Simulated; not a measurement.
# Ti3Te3Mo2: a first pass over candidate cells

Level of theory: DFT PBE, scalar-relativistic, plane waves, PAW. The screen uses 420 eV, coarse Γ-centred meshes (up to 0.6 Å⁻¹ on the start cell), Gaussian smearing of 0.2 eV, tolerances of 0.08 eV/Å and 0.8 GPa and 16 steps at most, with the symmetry of each start kept. No spin polarisation. Energies are free energies per atom, good to about 0.1 eV/atom between metallic cells, end volumes are rough, and groups of ends are read at 0.1 Å.

The candidates are structure types from databases with the species swapped, cells proposed by chemical analogy and random cells on Wyckoff sites, with guessed sizes.

```
 #                       made from                                    sites  V start (Å³/atom)
 1          Mn3Fe3Ge2 cell (P-6m2)                  Ti 3k; Te 3j; Mo 1b, 1e               19.7
 2            Cr3Si2Mo3 cell (R32)                      Ti 9d; Te 9e; Mo 6c               20.4
 3            random sites (Pm-3m)                  Ti 3d; Te 3c; Mo 1b, 1a               21.9
 4           Zr2Zn3Ga3 cell (Pmmm)          Ti 1b, 1g, 1e; Te 2t, 1d; Mo 2q               22.5
 5            random sites (Pm-3m)                  Ti 3c; Te 3d; Mo 1a, 1b               26.0
 6           random sites (P4/mmm)              Ti 1c, 2h; Te 2e, 1a; Mo 2g               24.4
 7          Ti3In3Rh2 cell (P-62m)                      Ti 3g; Te 3f; Mo 2c               22.0
 8           random sites (P4/mmm)              Ti 2f, 1d; Te 2g, 1c; Mo 2h               23.5
 9             V3Cr3Si2 cell (R32)                      Ti 9e; Te 9d; Mo 6c               20.4
10      proposed by analogy (P4mm)  Ti 1a, 1a, 1a; Te 1b, 1b, 1b; Mo 1a, 1b               21.7
11             random sites (R-3m)                  Ti 9d; Te 3a, 6c; Mo 6c               25.2
12           Tb2In3Sn3 cell (Pmmm)          Ti 2t, 1e; Te 1g, 1b, 1d; Mo 2q               22.0
13     proposed by analogy (P-3m1)              Ti 2d, 1b; Te 1a, 2d; Mo 2d               21.7
14           Zr2Pd3Rh3 cell (Pmmm)          Ti 2t, 1g; Te 1e, 1d, 1b; Mo 2q               24.7
15            Y2In3Sn3 cell (Pmmm)          Ti 1e, 1d, 1b; Te 2t, 1g; Mo 2q               22.6
16           random sites (P6/mmm)                      Ti 3g; Te 3f; Mo 2d               22.5
17             random sites (R-3m)                  Ti 9e; Te 6c, 3b; Mo 6c               24.1
18             random sites (R-3m)                  Ti 6c, 3b; Te 9d; Mo 6c               27.6
19           Li3Ag3Ge2 cell (Pmmm)          Ti 1d, 1e, 1g; Te 2t, 1b; Mo 2q               22.4
20           random sites (P6/mmm)                      Ti 3f; Te 3g; Mo 2e               27.9
21     proposed by analogy (P-62m)                      Ti 3f; Te 3g; Mo 2c               21.7
22  proposed by analogy (P6_3/mcm)                      Ti 6g; Te 6g; Mo 4d               21.7
```

Q: Which candidates end lowest after the short relaxation, and how do the others rank?

A: The lowest end has space group P4mm (No. 99) and 18.9 Å³/atom; only candidate 10 reaches it. The lowest start before relaxing, candidate 10, is that one.

```csv
#,E start (eV/atom),E end (eV/atom),end group,V end (Å³/atom),finished,same end as
10,0.23,0.00,P4mm,18.9,yes,-
7,0.34,0.12,P-62m,21.0,yes,-
4,0.57,0.15,Pmmm,18.4,yes,-
15,0.63,0.15,Pmmm,18.5,yes,4
19,0.60,0.15,Pmmm,18.5,yes,4
2,0.31,0.19,R32,18.8,yes,-
9,0.31,0.19,R32,18.9,yes,2
12,0.64,0.21,Pmmm,18.4,yes,-
14,0.88,0.21,Pmmm,18.4,yes,12
1,0.63,0.22,P-6m2,20.4,yes,-
22,0.40,0.22,P6_3/mcm,19.1,yes,-
13,0.44,0.23,P-3m1,19.6,yes,-
21,0.40,0.32,P-62m,19.6,yes,-
5,0.80,0.56,Pm-3m,21.2,yes,-
3,0.57,0.56,Pm-3m,21.2,yes,5
11,1.59,0.60,R-3m,19.4,stopped early,-
20,1.15,0.69,P6/mmm,20.8,yes,-
6,1.13,0.76,P4/mmm,22.9,yes,-
17,7.25,0.96,R-3m,28.6,stopped early,-
18,3.28,1.18,R-3m,31.1,yes,-
16,2.88,1.19,P6/mmm,37.5,yes,-
8,1.76,1.37,P4/mmm,27.9,yes,-
```

Energies count from the lowest end; groups are read at 0.1 Å. Cells stopped early, at the step cap or the time limit, are upper bounds. Ends are matched loosely, so a merged end can be a slightly distorted copy, and ends listed apart can be strained forms of one structure.

These runs have no spin–orbit coupling, which can matter for Te. The runs shown took about 30 CPU minutes on Intel(R) Xeon(R) Platinum 8259CL CPU @ 2.50GHz (Skylake/Cascade Lake), a shared host. Some candidate types were left out of the draw beforehand, so a known form may be missing.
